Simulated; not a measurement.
A: LiHfSe2 (space group P-3m1), a = b = 3.6561 Å, c = 6.5883 Å, α = β = 90.00°, γ = 120.00°
B: La(BC)2 (space group P4/mbm), a = b = 5.3788 Å, c = 3.9151 Å, α = β = γ = 90.00°
C: TiAl (CuAu type, space group P4/mmm), a = 2.797 Å, b = 2.797 Å, c = 4.032 Å, α = 90.00°, β = 90.00°, γ = 90.00°
D: SiC (wurtzite), a = 3.076 Å, b = 3.076 Å, c = 5.048 Å, α = 90.00°, β = 90.00°, γ = 120.00°

Scan: energy against volume (even scaling of the relaxed cell, symmetry kept). One method and one kind of scan serve all of them; meshes and ranges differ. All were relaxed with their symmetry unable to fall. La(BC)2 is run without spin polarisation. LiHfSe2 is run without spin polarisation. Spin-orbit coupling is left out. This structure of LiHfSe2 comes from the Materials Project and wasn't matched to a measured cell, so whether it has been observed is unchecked. TiAl is run without spin polarisation.

Question: Rank these by bulk modulus at fixed cell shape (fitted) (lowest first), as PBEsol (plane waves to 420 eV, PAW, scalar-relativistic) gives it.

Answer: A (59.4 GPa), C (120 GPa), B (187 GPa), D (222 GPa)

(A scan under strain: stresses follow from slopes of the energy per volume, elastic moduli from its curvatures.)
